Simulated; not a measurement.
A starting guess for TaAs:

```yaml
crystal:
  lattice:
    - [5.67094, 0.00000, 0.00000]
    - [-2.83547, 4.91118, 0.00000]
    - [0.00000, 0.00000, 4.57596]
  atoms:
    - { symbol: Ta, position: [0.50000, 0.00000, 0.00000] }
    - { symbol: Ta, position: [0.50000, 0.50000, 0.00000] }
    - { symbol: Ta, position: [0.00000, 0.50000, 0.00000] }
    - { symbol: As, position: [0.00000, 0.00000, 0.00000] }
    - { symbol: As, position: [0.33333, 0.66667, 0.50000] }
    - { symbol: As, position: [0.66667, 0.33333, 0.50000] }
```

Problem. What pressure does PBEsol in a plane-wave PAW code find here?

Solution. -12.6 GPa.

Problem. Cell and atoms are relaxed under the start's symmetry. What changes?

Solution. The volume shrinks by 10.5 % and the energy changes by -125 meV/atom; space group P6/mmm. Structure at the end of this first relaxation, on a coarse k-mesh:
```yaml
crystal:
  lattice:
    - [5.58921, 0.00000, 0.00000]
    - [-2.79460, 4.84039, 0.00000]
    - [0.00000, 0.00000, 4.21724]
  atoms:
    - { symbol: Ta, position: [0.50000, 0.00000, 0.00000] }
    - { symbol: Ta, position: [0.50000, 0.50000, 0.00000] }
    - { symbol: Ta, position: [0.00000, 0.50000, 0.00000] }
    - { symbol: As, position: [0.00000, 0.00000, 0.00000] }
    - { symbol: As, position: [0.33333, 0.66667, 0.50000] }
    - { symbol: As, position: [0.66667, 0.33333, 0.50000] }
```

A made-up cell: these elements were put on the sites of a structure type; neither database checked (COD, Materials Project) lists it. It is not the phase usual at ambient conditions (space group No. 109). Symmetry was held in the PBEsol (later HSE06) relaxation; whether a distortion lowers the energy is not shown. No spin polarisation was allowed. Spin–orbit coupling is left out wherever it is not named.

Potentials: the later of the program's two PAW sets.
